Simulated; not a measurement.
A run. Input:

Input:
```yaml
crystal:
  lattice:
    - [3.1089534384, 0.0, 0.0]
    - [0.0, 5.0882534273, 0.0]
    - [0.0, 0.0, 5.3000610468]
  atoms:
    - { symbol: Co, position: [0.5, 0.1571555926, 0.0086980631] }
    - { symbol: Co, position: [0.5, 0.8428444074, 0.5086980631] }
    - { symbol: O, position: [0.5, 0.1828534804, 0.3663081072] }
    - { symbol: O, position: [0.5, 0.8171465196, 0.8663081072] }
    - { symbol: Co, position: [0.0, 0.6571555926, 0.0086980631] }
    - { symbol: Co, position: [0.0, 0.3428444074, 0.5086980631] }
    - { symbol: O, position: [0.0, 0.6828534804, 0.3663081072] }
    - { symbol: O, position: [0.0, 0.3171465196, 0.8663081072] }
kpoints:
  mp_grid: { grid: [13, 8, 8] }
  band_path:
    path:
      - [[0.0, 0.0, 0.0], [0.5, 0.0, 0.0], [0.5, 0.5, 0.0], [0.0, 0.5, 0.0], [0.0, 0.0, 0.0], [0.0, 0.0, 0.5], [0.5, 0.0, 0.5], [0.5, 0.5, 0.5], [0.0, 0.5, 0.5], [0.0, 0.0, 0.5]]  # Γ-X-S-Y-Γ-Z-U-R-T-Z
      - [[0.5, 0.0, 0.0], [0.5, 0.0, 0.5]]  # X-U
      - [[0.0, 0.5, 0.0], [0.0, 0.5, 0.5]]  # Y-T
      - [[0.5, 0.5, 0.0], [0.5, 0.5, 0.5]]  # S-R
    npoints: 9
basis: { xc_grid: 2 }
hamiltonian:
  xc: pbesol
  pseudopotentials: { kind: paw }
magnetization: { spin_polarized: true }
scf:
  n_extra_bands: 20
  convergence: { dr2_threshold: 0.0000000001 }
  occupations: { method: gaussian, width: 0.05 }
checkpoint: { write: metal.run }
output:
  forces: true
  stress: true
  eigenvalues: true
  cutoff_correction: 700 eV
  dos:
    e_range: [-15.0, 12.0]
    de: 0.05
    nscf_kmesh: { grid: [20, 12, 12] }
    projected: { site_lists: { cell: [Co, O] } }
```

Output (shortened):

```
Pseudopotential: Co, paw, valence charge 17
Pseudopotential: O, paw, valence charge 6
Functional definition: PBEsol
Crystal: 8 atoms, lattice volume = 83.842 Å³
Basis set: ecut = 420 eV, 1647 PW (Γ), exchange–correlation on 48×72×72 points (8 copies of the dense FFT grid, shifted against one another)
Bands: 66, of which v1, the nominal top of the filled ones, is band 46 counted from 1 (45 counted from 0)
Symmetry: 4 space group operations
Space group: Pmc21 (ITA 26), of the structure as read, at distance tolerance 4.4e-5 Å
k-points: 175 of 832 (time reversal used)
Starting magnetic order: antiferromagnet; a translation exchanges its spin sublattices: spin-degenerate at every k-point
spin-down is spin-up translated by (0.5, 0.5, 0) …
SCF iter   1: F=—  HF=-22604.889559 eV  |F-HF|=—  |Δ(HF+E_count)|=         —  Δρ=8.41e-2 (↑8.41e-2 ↓8.41e-2)  dr2=1.62e1  dr2_m=4.45e-1  M=0.000 μB ∫|m|=7.576 μB  β_m=0.30  ethr=3.10e-3  ⟨swp⟩=5.1  Hψ=40934  notcnv=0  defer=51
Mixer restart at iter 1: flushing history
preconditioner: auto → Kerker (q_TF=auto, 2.771 Å⁻¹)
spin=Collinear: Kerker preconditioning applied to the charge; magnetization (m = ρ↑ − ρ↓) channel mixes plain (no charge-response kernel on spin).
SCF iter   2: F=—  HF=-22608.214047 eV  |F-HF|=—  |Δ(HF+E_count)|=    3.32e0  Δρ=4.25e-2 (↑4.25e-2 ↓4.25e-2)  dr2=3.30e0  dr2_m=4.74e-1  M=0.000 μB ∫|m|=8.018 μB  β_m=0.41  ethr=3.10e-3  ⟨swp⟩=4.0  Hψ=23318  notcnv=0  defer=2304
SCF iter   3: F=—  HF=-22610.083375 eV  |F-HF|=—  |Δ(HF+E_count)|=    1.87e0  Δρ=2.22e-2 (↑2.22e-2 ↓2.22e-2)  dr2=1.01e0  dr2_m=1.21e-1  M=0.000 μB ∫|m|=8.123 μB  β_m=0.59  ethr=3.10e-3  ⟨swp⟩=2.1  Hψ=14647  notcnv=0  defer=2270
SCF iter   4: F=—  HF=-22610.386639 eV  |F-HF|=—  |Δ(HF+E_count)|=   3.03e-1  Δρ=8.70e-3 (↑8.70e-3 ↓8.70e-3)  dr2=1.18e-1  dr2_m=1.33e-3  M=0.000 μB ∫|m|=8.245 μB  β_m=0.79  ethr=1.10e-3  ⟨swp⟩=2.9  Hψ=19013  notcnv=0  defer=2270
SCF iter   5: F=—  HF=-22610.442968 eV  |F-HF|=—  |Δ(HF+E_count)|=   5.63e-2  Δρ=3.96e-3 (↑3.96e-3 ↓3.96e-3)  dr2=2.57e-2  dr2_m=4.81e-3  M=0.000 μB ∫|m|=8.321 μB  β_m=0.90  ethr=1.29e-4  ⟨swp⟩=2.2  Hψ=22623  notcnv=0  defer=2271
SCF iter   6: F=—  HF=-22610.443716 eV  |F-HF|=—  |Δ(HF+E_count)|=   7.48e-4  Δρ=1.80e-3 (↑1.80e-3 ↓1.80e-3)  dr2=5.50e-3  dr2_m=1.54e-4  M=0.000 μB ∫|m|=8.297 μB  β_m=0.77  ethr=2.79e-5  ⟨swp⟩=2.0  Hψ=17051  notcnv=0  defer=2271
SCF iter   7: F=—  HF=-22610.441917 eV  |F-HF|=—  |Δ(HF+E_count)|=   1.80e-3  Δρ=5.91e-4 (↑5.91e-4 ↓5.91e-4)  dr2=7.26e-4  dr2_m=2.01e-5  M=0.000 μB ∫|m|=8.301 μB  β_m=0.89  ethr=5.98e-6  ⟨swp⟩=2.0  Hψ=19041  notcnv=0  defer=2271
SCF iter   8: F=—  HF=-22610.442067 eV  |F-HF|=—  |Δ(HF+E_count)|=   1.50e-4  Δρ=1.48e-4 (↑1.48e-4 ↓1.48e-4)  dr2=3.77e-5  dr2_m=7.16e-6  M=0.000 μB ∫|m|=8.301 μB  β_m=0.94  ethr=7.90e-7  ⟨swp⟩=2.0  Hψ=13962  notcnv=0  defer=2271
SCF iter  15: F=-22610.442015 eV  HF=-22610.442015 eV  |F-HF|=3.64e-12  |Δ(HF+E_count)|=  1.46e-11  Δρ=5.97e-8 (↑5.97e-8 ↓5.97e-8)  dr2=8.06e-12  dr2_m=3.67e-13  M=0.000 μB ∫|m|=8.301 μB  ethr=1.00e-12  ⟨swp⟩=8.1  Hψ=54958  notcnv=0
SCF 1 converged in 15 iterations: F = -22610.442015 eV  dr2 = 8.06e-12
NSCF: frozen V_eff on 112 k-points
spin-down is spin-up translated by (0.5, 0.5, 0) …
NSCF: frozen V_eff on 539 k-points
spin-down is spin-up translated by (0.5, 0.5, 0) …
SCF converged after 15 iterations
Magnetization: 0.0000 μB (46.0000 up, 46.0000 down)
Absolute magnetization: 8.3071 μB (∫|ρ↑−ρ↓|, with the PAW one-centre terms)
Spin contamination: 4.0695 ħ² per cell (⟨S²⟩ above its minimum at these occupations)
Per-site moments (μB) at R_I (Å): [(1.811921111851795, 0.7785893644857612), (1.8119211118517946, 0.7785893644857608), (-0.018374283118193575, 0.7785893644857608), (-0.018374283118193068, 0.7785893644857612), (-1.8119211118517944, 0.778589364485761), …
Free energy (F): -22610.442015 eV
Harris-Foulkes:  -22610.442015 eV  (|F-HF|=3.64e-12)
Internal energy: -22610.435814 eV  (E = F + TS)
E sigma→0 (E₀):  -22610.438914 eV
Entropy (-TS):   -0.006201 eV (-0.775 meV/atom)
Estimated correction to a cutoff of 700 eV: -0.045172 eV
Fermi energy:    12.738871 eV
--- Per-component energies (eV) ---
  E_band       = -1361.877321
  E_kinetic    = 2486.394434
  E_local      = -14990.672396  (includes V_loc(G=0)·N_el)
  E_nonlocal   = 2054.149971
  E_hartree    = 6184.336660
  E_xc         = -909.232470
  E_vxc        = -1174.750685  (∫ρ·V_xc dr)
  E_paw        = -6551.054545  (= ΣΔE_a)
  E_vpaw       = -2105.682026  (= ΣTr[D̂ρ^β])
  E_aug_tail   = 0.009719  (compensation charges beyond the density's cutoff)
  E_ewald      = -10885.262015
  E_core_change = 0.894829  (= ΣΔE_core)
  E_smearing   = -0.006201  (= −TS)
  E_closure    =  0.000000  (closes the sum)
  Σ components = -22610.442015   (vs F -22610.442015, Δ=0.00e0)
  [band-id]    e_kinetic+e_local+e_nonlocal+2·e_hartree+e_vxc+e_vpaw+e_augmentation_tail = -1361.877663   (vs E_band -1361.877321, Δ=-3.42e-4)
--- Forces (eV/Å), atoms counted from 1 ---
  atom   1  Co     0.00000000    -0.00010928     0.00000898
  atom   2  Co     0.00000000     0.00010928     0.00000898
  atom   3  O      0.00000000    -0.00006649    -0.00001052
  atom   4  O      0.00000000     0.00006649    -0.00001052
  atom   5  Co     0.00000000    -0.00010928     0.00000898
  atom   6  Co     0.00000000     0.00010928     0.00000898
  atom   7  O      0.00000000    -0.00006649    -0.00001052
  atom   8  O      0.00000000     0.00006649    -0.00001052
  max |Σ_I F_I| component: 6.16e-6 eV/Å
--- Stress (GPa, compression-positive) ---
        0.006071       0.000000       0.000000
        0.000000      -0.007421       0.000000
        0.000000       0.000000      -0.000889
  P = ⅓ Tr σ = -0.0007 GPa (-0.007 kbar)
--- Band table (eV; the first three rows and the last of 350) ---
  k-point 0 ↑: bands = ["-83.5830", "-83.5821", "-81.2745", "-81.2735", "-47.1463", "-47.1341", "-47.0078", "-47.0066", "-46.9042", "-46.9010", "-44.8275", "-44.8191", "-44.7494", "-44.7481", "-44.7121", "-44.7101", "-8.1160", "-7.4049", "-7.2521", "-7.0297", …
  k-point 1 ↑: bands = ["-83.5829", "-83.5821", "-81.2745", "-81.2736", "-47.1459", "-47.1346", "-47.0077", "-47.0067", "-46.9040", "-46.9011", "-44.8271", "-44.8194", "-44.7493", "-44.7481", "-44.7120", "-44.7101", "-8.0901", "-7.4330", "-7.2431", "-7.0373", …
  k-point 2 ↑: bands = ["-83.5828", "-83.5822", "-81.2743", "-81.2737", "-47.1446", "-47.1359", "-47.0076", "-47.0068", "-46.9037", "-46.9014", "-44.8263", "-44.8204", "-44.7492", "-44.7482", "-44.7118", "-44.7103", "-8.0159", "-7.5129", "-7.2173", "-7.0595", …
  k-point 174 ↓: bands = ["-83.5817", "-83.5817", "-81.2731", "-81.2731", "-47.1391", "-47.1391", "-47.0235", "-47.0235", "-46.9008", "-46.9008", "-44.8221", "-44.8221", "-44.7672", "-44.7672", "-44.7090", "-44.7090", "-7.2203", "-7.2203", "-7.1923", …
```

Cost: about 4 core-minutes (a rough figure) on shared cores.

Space group Cmc2_1. The first step of the workflow began from a Materials Project structure, measured or hypothetical; the Crystallography Open Database copy checked does not list it. It is not the phase usual at ambient conditions (space group No. 225). The cell was relaxed with PBEsol under the symmetry of its start, as lowered by the spin order; its stability against distortions is not shown here. The run started spin-polarised, from site moments left out of the input above, and ended antiferromagnetic, an order chosen from 5 collinear starts compared on coarse meshes (ties went to the first, and starts can fall back to one state), not a proven ground state. No Hubbard U is applied. The compound may be a true metal, but semilocal functionals without U, or a wrong spin order, can also close a gap. Point labels and valley counts follow the cell and symmetry of the run, lower than the named group.

Potentials: the later of the program's two PAW sets.

The program is a plane-wave DFT code.
